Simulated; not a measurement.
# CdAg, a known structure type with other elements, at an estimated volume

```xyz
2
Lattice="3.3181 0.0000 0.0000 0.0000 3.3181 0.0000 0.0000 0.0000 3.3181" Properties=species:S:1:pos:R:3 pbc="T T T"
Cd    1.6591    1.6591    1.6591
Ag    0.0000    0.0000    0.0000
```

The numbers come from plane-wave PAW DFT: r2SCAN, no spin polarisation, 500 eV, 10×10×10 Γ-centred k points, fermi-dirac occupations (width 0.1 eV). Nothing was relaxed.

Question: Is it stable against the elements?

Answer: -0.06 eV an atom against the elements' usual phases (free molecules for gases, crystals otherwise, with no correction for O₂ or N₂), so it is bound against them; other compounds may still compete. Relaxing would lower it.

Question: Is there a gap?

Answer: It is a metal, with about 0.49 states/eV a cell as the mean within 0.25 eV of the Fermi level.

Question: Which element gives electrons and which takes them?

Answer: Bader charges in e: Cd +0.25, Ag -0.25. In the mean Cd gives up most and Ag takes most.

Question: What do density and ELF say about some of the short contacts?

Answer: Cd–Ag at 2.87 Å: least valence density 0.22 e/Å³ and ELF 0.18 there. Cd–Cd at 3.32 Å: least valence density 0.13 e/Å³ and ELF 0.22 there. Ag–Ag at 3.32 Å: least valence density 0.13 e/Å³ and ELF 0.18 there. These are pseudo-fields; inside the PAW spheres they differ from the all-electron ones.

Question: Is the cell too large or too small?

Answer: The pressure is 2.2 GPa (compression positive), so with the atoms held at these fractions the cell would first expand.

Origin: a known structure type with other elements, at an estimated volume, so it need not be a known compound.

The run behind this (2 atoms in its input) took 15 s (wall time) on one thread (processor not recorded). The program was a development build.
